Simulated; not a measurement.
Problem. Monolayer YGe₂P₄ (MA2Z4 (octahedral core, outer Z over the far inner Z)-type, P-3m1 in the vacuum cell, 7 atoms) is relaxed with the unnamed program at the r²SCAN+D4 level (PAW). What in-plane lattice and thickness result?

Solution. a = 3.732 Å; 9.95 Å between the outermost nuclei.

Electronic character: metallic. Work function: 5.70 eV. Gap with spin–orbit coupling: none. Bader charges: P -1.11 to -0.50, Ge +0.74, Y +1.73 e.

The layer was typed in or built on a layer type; whether it exists free-standing was not checked. The r²SCAN+D4 relaxation kept the symmetry of its start; whether a distortion lowers the energy is not shown. The workflow began spin-polarised and lost its moments. The cell computed holds one Y atom, so no antiferromagnetic order between Y atoms was within reach. Scalar-relativistic: spin–orbit coupling is off unless named, which matters more the heavier the elements.

Potentials: the later of the program's two PAW sets.
